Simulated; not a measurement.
One crystal and one scan (generalised stacking-fault energy along a line) at two levels, r2SCAN (plane waves to 500 eV, PAW, scalar-relativistic) and PBE (plane waves to 420 eV, PAW, scalar-relativistic), each from its own relaxed cell and on its own mesh. The cell shown is that of r2SCAN.

Generalised stacking fault of NbN (rock salt) on the {110} plane. The cell below holds the perfect crystal with the plane normal along z; tilting its third vector by the shift puts one fault into each cell, between planes 1.56 Å apart, at fixed cell height.

```
NbN
1.0
    3.11921     0.00000     0.00000
    0.00000     4.41122     0.00000
    1.55960     2.20561     4.67881
N Nb
3 3
Direct
  0.00000   0.00000   0.83333
  0.33333   0.33333   0.16667
  0.66667   0.66667   0.50000
  0.00000   0.50000   0.83333
  0.33333   0.83333   0.16667
  0.66667   0.16667   0.50000
```

In-plane vectors a = (3.119, 0.000) Å, b = (0.000, 4.411) Å, area 13.76 Å². The shift is s times the vector a (length 3.119 Å), so s = 1 restores the start. Atoms relax along the normal only. γ = [E(shift) − E(0)] / area.

E is the zero-smearing estimate. NbN is run without spin polarisation. NbN was relaxed with its symmetry unable to fall. This is a high-temperature form of NbN. Faults lie only 4.7 Å apart, and holding the cell height raises γ above its relaxed value. Some relaxations began with atoms very close together and may have settled on another branch. With partly filled bands, the k mesh leaves noise in γ, roughly 0.02 J/m² as judged from a few cases. Percentages come from the unrounded values. Both scans cover s from 0.000 to 0.917.

Results of r2SCAN:

Lattice constant a (Å): 4.411
Highest computed γ on the line (J/m²): 2.27
Steepest slope dγ/d(shift) before the first maximum (spline) (GPa): 29
Position of the highest point: s = 0.500
Local minima between the ends: no computed point is one

Question: What does PBE give for the same quantities?

Answer: 
```csv
quantity,PBE,r2SCAN − PBE
Lattice constant a (Å),4.421,-0.010 (-0.2 %)
Highest computed γ on the line (J/m²),2.19,+0.08 (+4 %)
Steepest slope dγ/d(shift) before the first maximum (spline) (GPa),27,+2 (+6 %)
```

r2SCAN gives the higher value for: highest computed γ on the line. r2SCAN gives the lower value for: lattice constant a. Both give the same position of the highest point: s = 0.500.

(The slope of γ gives the shear force per area between the displaced halves; near zero shift its curvature is an elastic stiffness.)
